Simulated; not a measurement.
ZrRu (CsCl type)

```yaml
crystal:
  lattice:
    - [6.41672, 0.00000, 0.00000]
    - [3.20836, 3.20836, 0.00000]
    - [0.00000, 0.00000, 3.20836]
  atoms:
    - { symbol: Zr, position: [0.00000, 0.50000, 0.50000] }
    - { symbol: Zr, position: [0.50000, 0.50000, 0.50000] }
    - { symbol: Ru, position: [0.00000, 0.00000, 0.00000] }
    - { symbol: Ru, position: [0.50000, 0.00000, 0.00000] }
```

A phonon eigenvector at M = (0.5, 0.5, 0.0) is frozen into this cell: atom i moves by Q times the vector below, so Q is the largest atomic displacement, in Å. The cell is held. It is one choice among 2 degenerate patterns. (q is in reciprocal vectors of the primitive cell; the cell shown is doubled to hold the pattern.)

```tsv
atom	x	y	z
Zr1	0.000	1.000	0.000
Zr2	0.000	-1.000	0.000
Ru3	-0.500	0.000	0.000
Ru4	0.500	0.000	0.000
```

Calculation: LDA (plane waves to 420 eV, PAW, scalar-relativistic). k mesh 14×14×14 (Γ-centred), Fermi-Dirac smearing 0.05 eV. E stands for the smeared free energy. With partly filled bands, energies and forces of such displacements shift with the k mesh and the smearing. ZrRu is run without spin polarisation. ZrRu was relaxed with its symmetry unable to fall. The zero of ΔE is the undisplaced structure. The last digit holds for this mesh only.

| Q (Å) | ΔE (meV/cell) |
|---|---|
| -0.180 | 781.2 |
| -0.150 | 536.4 |
| -0.120 | 340.2 |
| -0.090 | 190.1 |
| -0.060 | withheld |
| -0.030 | 21.0 |
| 0.000 | 0.0 |
| 0.030 | 21.0 |
| 0.060 | withheld |
| 0.090 | 190.1 |
| 0.120 | 340.2 |
| 0.150 | 536.4 |
| 0.180 | 781.2 |

Task: Fit an even polynomial form (powers 2, 4) to the given rows and predict ΔE at Q = 0.060.

Result: Least squares on the 11 given rows: ΔE = (23240)·Q² + (26890)·Q⁴, in meV/cell with Q in Å; root-mean-square residual 0.07 meV/cell. At 0.060 the fit gives 84.0 meV/cell; the calculation gives 84.1 meV/cell, so the interpolation is off by -0.1 (-0.1 %). The quadratic term alone would give 83.7 meV/cell.

(A displaced cell: forces are minus the slopes of the energy, force constants its curvatures, and phonons follow from these.)
